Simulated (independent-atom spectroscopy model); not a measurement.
Simulated characterisation of Nb₂AlC

Density 6.343 g/cm³ (from a DFT-relaxed cell); formula mass 225 g/mol; mass fractions Nb 82.7 %, Al 12.0 %, C 5.3 %.

**Electron-excited X-ray lines.** Calculated thin-foil intensities (RBEB ionisation, xraylib yields and rates) for an ideal detector. Only a fixed set of main lines is modelled (Kα, Kβ; from Sc Lℓ, Lη, Lα, Lβ1-4,6,15, Lγ1-3; from Gd Mα and Mβ, which are rough), and Siegbahn partners within 80 eV are merged at their weighted mean. Lines under 0.5 % are left out.

Conditions: 80 keV beam, spectrum up to 10 keV.

| energy (keV) | assignment | relative intensity |
| --- | --- | --- |
| 0.277 | C Kα1,2 | 19.5 |
| 1.487 | Al Kα1,2 | 38.7 |
| 1.554 | Al Kβ1,3 | 0.51 |
| 1.902 | Nb Lℓ | 3.8 |
| 1.996 | Nb Lη | 1.1 |
| 2.166 | Nb Lα1,2 | 100.0 |
| 2.257 | Nb Lβ1 | 35.8 |
| 2.312 | Nb Lβ6 | 0.64 |
| 2.329 | Nb Lβ3,4 | 8.1 |
| 2.367 | Nb Lβ2,15 | 2.4 |
| 2.462 | Nb Lγ1 | 0.88 |
| 2.664 | Nb Lγ2,3 | 1.2 |

**X-ray optical constants.** With n = 1 − δ + iβ, δ and β are computed by summing Henke factors over the formula unit; they are rough near edges. The attenuation length counts photoabsorption alone, and no critical angle is given where β exceeds 0.3 δ.

| hν (eV) | δ | β | attenuation length (μm) | critical angle (°) |
| --- | --- | --- | --- | --- |
| 392.4 | 3.807e-03 | 3.942e-03 | 0.0638 | – |
| 524.9 | 2.936e-03 | 2.003e-03 | 0.0939 | – |
| 1253.6 | 6.526e-04 | 1.272e-04 | 0.619 | 2.07 |
| 1270 | 6.368e-04 | 1.202e-04 | 0.646 | 2.04 |
| 2984.3 | 1.219e-04 | 3.576e-05 | 0.925 | 0.895 |
| 3700 | 8.492e-05 | 1.679e-05 | 1.59 | 0.747 |
| 3920 | 7.636e-05 | 1.362e-05 | 1.85 | 0.708 |
| 4400 | 6.123e-05 | 8.911e-06 | 2.52 | 0.634 |
| 8047.8 | 1.828e-05 | 9.463e-07 | 13.0 | 0.346 |
| 22162.9 | 2.371e-06 | 1.393e-07 | 32.0 | 0.125 |

The total electron density is 1.72 per Å³.

**Electron mean free paths.** Calculated: TPP-2M for λ, Dirac partial waves of free atoms for elastic scattering, and the effective attenuation length L = λ(1 − 0.738 ω), ω being the single-scattering albedo. The TPP-2M gap parameter is set to 0, which shortens the paths if the solid is an insulator. Both formulas are extrapolated above 2 keV.

TPP-2M valence count per formula unit: 17; free-electron plasmon energy 19.9 eV.

| energy (eV) | inelastic λ (nm) | elastic (nm) | transport (nm) | albedo | attenuation length (nm) |
| --- | --- | --- | --- | --- | --- |
| 100 | 0.498 | 0.207 | 0.700 | 0.416 | 0.345 |
| 200 | 0.662 | 0.323 | 1.11 | 0.374 | 0.480 |
| 239 | 0.731 | 0.360 | 1.28 | 0.364 | 0.534 |
| 300 | 0.837 | 0.414 | 1.52 | 0.356 | 0.617 |
| 919 | 1.82 | 0.789 | 4.90 | 0.271 | 1.45 |
| 1200 | 2.23 | 0.924 | 6.84 | 0.245 | 1.82 |
| 3000 | 4.60 | 1.64 | 23.8 | 0.162 | 4.05 |
| 10000 | 12.5 | 3.76 | 148 | 0.078 | 11.8 |

**Photoelectron survey.** Simulated without chemical shifts from Dirac-Slater cross sections, dipole angular factors and TPP-2M paths; analyser transmission is flat. The TPP-2M gap parameter is set to 0, which shortens the paths if the solid is an insulator. Listed are full shells bound by more than 14 eV, with kinetic energy above 150 eV and area above 1 % of the strongest (a doublet is listed only if both partners pass the cuts on binding and kinetic energy, and then whole if its stronger partner passes 1 %); Auger lines and the 2s levels of N, O and F are left out, and shallow levels are bands in real solids.

Conditions: photon energy 1486.7 eV, 54.7° between source and analyser.

| binding energy (eV) | assignment | relative intensity |
| --- | --- | --- |
| 30.8 | Nb 4p3/2 | 16.7 |
| 32.6 | Nb 4p1/2 | 8.7 |
| 56.4 | Nb 4s | 8.7 |
| 72.6 | Al 2p | 5.7 |
| 117.8 | Al 2s | 7.9 |
| 202.3 | Nb 3d5/2 | 95.1 |
| 205.0 | Nb 3d3/2 | 65.4 |
| 284.2 | C 1s | 9.4 |
| 360.6 | Nb 3p3/2 | 100.0 |
| 376.1 | Nb 3p1/2 | 50.6 |
| 466.6 | Nb 3s | 37.7 |
